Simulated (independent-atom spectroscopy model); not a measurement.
**CeRuOs: ion backscattering**

Material: CeRuOs, density 13.173 g/cm³ (from a DFT-relaxed cell). Simulated ion backscattering from a thin film (Rutherford cross sections with L'Ecuyer screening, mean atomic weights, no energy loss or resonances); ideal resolution, and atoms about as light as the ion give no peak.

Conditions: 2 MeV ⁴He ions, scattering angle 165°.

| energy (keV) | assignment | relative intensity | kinematic factor | cross section (b/sr) |
| --- | --- | --- | --- | --- |
| 1711 | Ru | 33.7 | 0.8557 | 2.57 |
| 1787 | Ce | 58.5 | 0.8937 | 4.45 |
| 1841 | Os | 100.0 | 0.9206 | 7.62 |
